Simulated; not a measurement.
**Question.** NiGe in space group Pnma (No. 62; Ni on 4c, Ge on 4c) is relaxed with plane-wave PAW PBE. What lattice parameters of the conventional cell result?

**Answer.** a = 5.378 Å, b = 3.497 Å, c = 5.840 Å.

**Question.** Give the free coordinates with the occupied sites.

**Answer.** In one choice of origin and axes:

| atom | site | symmetry | x | y | z |
|---|---|---|---|---|---|
| Ni | 4c | .m. | 0.0058 | 0.2500 | 0.8091 |
| Ge | 4c | .m. | 0.1902 | 0.2500 | 0.4116 |

**Question.** Is it a metal or does it have a gap at this level?

**Answer.** No gap at this level.

The PBE relaxation kept the symmetry of its start. The run is not spin-polarised. Spin–orbit coupling is left out wherever it is not named.

Potentials: the earlier of the program's two PAW sets.
